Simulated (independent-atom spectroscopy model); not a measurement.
Simulated survey. Each area is atoms × Dirac-Hartree-Slater cross section × dipole angular factor (unpolarised light) × TPP-2M mean free path, with flat transmission and tabulated elemental binding energies, so there are no chemical shifts. The TPP-2M gap parameter is set to 0, which shortens the paths if the solid is an insulator. At this photon energy non-dipole terms are ignored and TPP-2M is extrapolated. Listed are full shells bound by more than 14 eV, with kinetic energy above 150 eV and area above 1 % of the strongest (a doublet is listed only if both partners pass the cuts on binding and kinetic energy, and then whole if its stronger partner passes 1 %); Auger lines and the 2s levels of N, O and F are left out, and shallow levels are bands in real solids. Conditions: photon energy 5414.7 eV, 90° between source and analyser; density 7.138 g/cm³.

**Question.** Which composition gives this spectrum?

```csv
binding energy (eV),relative intensity
24.1,3.9
30.3,2.2
52.0,2.6
149.7,3.1
182.4,20.9
191.2,15.7
339.7,30.1
388.7,16.3
480.5,14.9
1528.0,94.6
1576.0,69.6
1839.0,36.7
1950.0,100.0
2173.0,49.8
2398.0,37.4
```

In this model the signal per atom, relative to the largest, is 1.00 for the peak at 1950.0, 0.367 for the peak at 1839.0.

A. Yb₅Si₃
B. Yb₃Si₅
C. Yb₈Si₁₁
D. YbSi

**Answer.** D. Assignments: 24.1 Yb 5p3/2, 30.3 Yb 5p1/2, 52.0 Yb 5s, 149.7 Si 2s, 182.4 Yb 4d5/2, 191.2 Yb 4d3/2, 339.7 Yb 4p3/2, 388.7 Yb 4p1/2, 480.5 Yb 4s, 1528.0 Yb 3d5/2, 1576.0 Yb 3d3/2, 1839.0 Si 1s, 1950.0 Yb 3p3/2, 2173.0 Yb 3p1/2, 2398.0 Yb 3s. Intensity over signal per atom gives Yb 100.0/1.00 ≈ 100, Si 36.7/0.367 ≈ 100, in the ratio 1 : 1.
